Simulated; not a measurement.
A relaxation computed with an electronic-structure code, from input to last step.

```yaml
crystal:
  lattice:
    - [3.1563699387, 0.0, 0.0]
    - [-1.5781849694, 2.7334965507, 0.0]
    - [0.0, 0.0, 18.1979634905]
  atoms:
    - { symbol: Na, position: [0.0, 0.0, 0.25] }
    - { symbol: Na, position: [0.0, 0.0, 0.75] }
    - { symbol: Cu, position: [0.0, 0.0, 0.5] }
    - { symbol: Cu, position: [0.0, 0.0, 0.0] }
    - { symbol: Cu, position: [0.3333333333, 0.6666666667, 0.365] }
    - { symbol: Cu, position: [0.6666666667, 0.3333333333, 0.865] }
    - { symbol: Cu, position: [0.6666666667, 0.3333333333, 0.635] }
    - { symbol: Cu, position: [0.3333333333, 0.6666666667, 0.135] }
    - { symbol: O, position: [0.3333333333, 0.6666666667, 0.928] }
    - { symbol: O, position: [0.6666666667, 0.3333333333, 0.428] }
    - { symbol: O, position: [0.6666666667, 0.3333333333, 0.072] }
    - { symbol: O, position: [0.3333333333, 0.6666666667, 0.572] }
basis:
  ecutwfc: 420
kpoints:
  mp_grid: { grid: [6, 6, 1] }
hamiltonian:
  xc: pbe
scf:
  occupations: { method: gaussian, width: 0.1 }
  lower_state_search: "off"
output:
  forces: true
  stress: true
  eigenvalues: true
relax:
  adjacent_minimum: "off"
  f_tol: 0.04
  max_steps: 70
  cell: { stress_tol: 0.4 }
```

```bash
dft run input.yaml --threads 1 --pin off --max-ram 2560MiB --backend cpu --events-out ev --progress --plain --runs-dir out
```

Level of theory: DFT PBE, scalar-relativistic, plane waves, PAW.

Of 8 frames 7 are shown, positions in Å and forces in eV/Å; the SCF threshold varies from step to step. Steps run on the plane waves of an earlier cell, with a Pulay correction in the pressure. The basis is chosen afresh for the last frame, the zero of the energies, and at times for earlier ones too; energy and pressure can step there, also at an unchanged geometry. Where two frames share a geometry here, they differ by under 2 meV/atom and 0.3 GPa.

```xyz
12
Lattice="3.1564 0.0000 0.0000 -1.5782 2.7335 0.0000 0.0000 0.0000 18.1980" Properties=species:S:1:pos:R:3:forces:R:3 pbc="T T T" step=1 free_energy_over_end_meV_per_atom=74.47 pressure_GPa=-4.95
Na    0.0000    0.0000    4.5495    0.0000    0.0000    0.0000
Na    0.0000    0.0000   13.6485    0.0000    0.0000    0.0000
Cu    0.0000    0.0000    9.0990    0.0000    0.0000    0.0000
Cu    0.0000    0.0000    0.0000    0.0000    0.0000    0.0000
Cu    0.0000    1.8223    6.6423    0.0000    0.0000    1.2888
Cu    1.5782    0.9112   15.7412    0.0000    0.0000    1.2888
Cu    1.5782    0.9112   11.5557    0.0000    0.0000   -1.2888
Cu    0.0000    1.8223    2.4567    0.0000    0.0000   -1.2888
O     0.0000    1.8223   16.8877    0.0000    0.0000    0.1258
O     1.5782    0.9112    7.7887    0.0000    0.0000    0.1258
O     1.5782    0.9112    1.3103    0.0000    0.0000   -0.1258
O     0.0000    1.8223   10.4092    0.0000    0.0000   -0.1258
12
Lattice="3.1121 0.0000 0.0000 -1.5560 2.6951 0.0000 0.0000 0.0000 18.7666" Properties=species:S:1:pos:R:3:forces:R:3 pbc="T T T" step=2 free_energy_over_end_meV_per_atom=14.12 pressure_GPa=-2.77
Na    0.0000    0.0000    4.6916    0.0000    0.0000    0.0000
Na    0.0000    0.0000   14.0749    0.0000    0.0000    0.0000
Cu    0.0000    0.0000    9.3833    0.0000    0.0000    0.0000
Cu    0.0000    0.0000    0.0000    0.0000    0.0000    0.0000
Cu    0.0000    1.7968    7.0188    0.0000    0.0000    0.4359
Cu    1.5560    0.8984   16.4021    0.0000    0.0000    0.4359
Cu    1.5560    0.8984   11.7478    0.0000    0.0000   -0.4359
Cu    0.0000    1.7968    2.3645    0.0000    0.0000   -0.4359
O     0.0000    1.7968   17.5190    0.0000    0.0000    0.0793
O     1.5560    0.8984    8.1357    0.0000    0.0000    0.0793
O     1.5560    0.8984    1.2476    0.0000    0.0000   -0.0793
O     0.0000    1.7968   10.6308    0.0000    0.0000   -0.0793
12
Lattice="3.0374 0.0000 0.0000 -1.5187 2.6305 0.0000 0.0000 0.0000 19.2473" Properties=species:S:1:pos:R:3:forces:R:3 pbc="T T T" step=3 free_energy_over_end_meV_per_atom=3.12 pressure_GPa=1.64
Na    0.0000    0.0000    4.8118    0.0000    0.0000    0.0000
Na    0.0000    0.0000   14.4355    0.0000    0.0000    0.0000
Cu    0.0000    0.0000    9.6237    0.0000    0.0000    0.0000
Cu    0.0000    0.0000    0.0000    0.0000    0.0000    0.0000
Cu    0.0000    1.7537    7.2956    0.0000    0.0000   -0.2613
Cu    1.5187    0.8768   16.9192    0.0000    0.0000   -0.2613
Cu    1.5187    0.8768   11.9517    0.0000    0.0000    0.2613
Cu    0.0000    1.7537    2.3281    0.0000    0.0000    0.2613
O     0.0000    1.7537   18.0357    0.0000    0.0000    0.0351
O     1.5187    0.8768    8.4120    0.0000    0.0000    0.0351
O     1.5187    0.8768    1.2116    0.0000    0.0000   -0.0351
O     0.0000    1.7537   10.8353    0.0000    0.0000   -0.0351
12
Lattice="3.0450 0.0000 0.0000 -1.5225 2.6370 0.0000 0.0000 0.0000 19.3858" Properties=species:S:1:pos:R:3:forces:R:3 pbc="T T T" step=4 free_energy_over_end_meV_per_atom=1.75 pressure_GPa=-0.50
Na    0.0000    0.0000    4.8464    0.0000    0.0000    0.0000
Na    0.0000    0.0000   14.5393    0.0000    0.0000    0.0000
Cu    0.0000    0.0000    9.6929    0.0000    0.0000    0.0000
Cu    0.0000    0.0000    0.0000    0.0000    0.0000    0.0000
Cu    0.0000    1.7580    7.3223    0.0000    0.0000   -0.0122
Cu    1.5225    0.8790   17.0152    0.0000    0.0000   -0.0122
Cu    1.5225    0.8790   12.0635    0.0000    0.0000    0.0122
Cu    0.0000    1.7580    2.3706    0.0000    0.0000    0.0122
O     0.0000    1.7580   18.1728    0.0000    0.0000   -0.0591
O     1.5225    0.8790    8.4799    0.0000    0.0000   -0.0591
O     1.5225    0.8790    1.2130    0.0000    0.0000    0.0591
O     0.0000    1.7580   10.9058    0.0000    0.0000    0.0591
12
Lattice="3.0352 0.0000 0.0000 -1.5176 2.6285 0.0000 0.0000 0.0000 19.3549" Properties=species:S:1:pos:R:3:forces:R:3 pbc="T T T" step=5 free_energy_over_end_meV_per_atom=1.11 pressure_GPa=-0.05
Na    0.0000    0.0000    4.8387    0.0000    0.0000    0.0000
Na    0.0000    0.0000   14.5162    0.0000    0.0000    0.0000
Cu    0.0000    0.0000    9.6774    0.0000    0.0000    0.0000
Cu    0.0000    0.0000    0.0000    0.0000    0.0000    0.0000
Cu    0.0000    1.7524    7.2972    0.0000    0.0000   -0.0229
Cu    1.5176    0.8762   16.9746    0.0000    0.0000   -0.0229
Cu    1.5176    0.8762   12.0577    0.0000    0.0000    0.0229
Cu    0.0000    1.7524    2.3803    0.0000    0.0000    0.0229
O     0.0000    1.7524   18.1285    0.0000    0.0000    0.0179
O     1.5176    0.8762    8.4511    0.0000    0.0000    0.0179
O     1.5176    0.8762    1.2264    0.0000    0.0000   -0.0179
O     0.0000    1.7524   10.9038    0.0000    0.0000   -0.0179
12
Lattice="3.0352 0.0000 0.0000 -1.5176 2.6285 0.0000 0.0000 0.0000 19.3549" Properties=species:S:1:pos:R:3:forces:R:3 pbc="T T T" step=6 free_energy_over_end_meV_per_atom=0.45 pressure_GPa=0.06
Na    0.0000    0.0000    4.8387    0.0000    0.0000    0.0000
Na    0.0000    0.0000   14.5162    0.0000    0.0000    0.0000
Cu    0.0000    0.0000    9.6774    0.0000    0.0000    0.0000
Cu    0.0000    0.0000    0.0000    0.0000    0.0000    0.0000
Cu    0.0000    1.7524    7.2972    0.0000    0.0000   -0.0238
Cu    1.5176    0.8762   16.9746    0.0000    0.0000   -0.0238
Cu    1.5176    0.8762   12.0577    0.0000    0.0000    0.0238
Cu    0.0000    1.7524    2.3803    0.0000    0.0000    0.0238
O     0.0000    1.7524   18.1285    0.0000    0.0000    0.0179
O     1.5176    0.8762    8.4511    0.0000    0.0000    0.0179
O     1.5176    0.8762    1.2264    0.0000    0.0000   -0.0179
O     0.0000    1.7524   10.9038    0.0000    0.0000   -0.0179
12
Lattice="3.0175 0.0000 0.0000 -1.5088 2.6133 0.0000 0.0000 0.0000 19.5314" Properties=species:S:1:pos:R:3:forces:R:3 pbc="T T T" step=8 free_energy_over_end_meV_per_atom=0.00 pressure_GPa=-0.08
Na    0.0000    0.0000    4.8829    0.0000    0.0000    0.0000
Na    0.0000    0.0000   14.6486    0.0000    0.0000    0.0000
Cu    0.0000    0.0000    9.7657    0.0000    0.0000    0.0000
Cu    0.0000    0.0000    0.0000    0.0000    0.0000    0.0000
Cu    0.0000    1.7422    7.3542    0.0000    0.0000   -0.0024
Cu    1.5088    0.8711   17.1199    0.0000    0.0000   -0.0024
Cu    1.5088    0.8711   12.1772    0.0000    0.0000    0.0024
Cu    0.0000    1.7422    2.4115    0.0000    0.0000    0.0024
O     0.0000    1.7422   18.2978    0.0000    0.0000    0.0143
O     1.5088    0.8711    8.5321    0.0000    0.0000    0.0143
O     1.5088    0.8711    1.2337    0.0000    0.0000   -0.0143
O     0.0000    1.7422   10.9994    0.0000    0.0000   -0.0143
```

The start puts this composition into another compound's structure type, which needn't suit it. At the end the space group is P6_3/mmc (tolerance 0.05 Å).

It took 61 s on 1 thread of Arm Neoverse V1, on a shared host, peak memory 0.48 GiB.

The k mesh is coarse.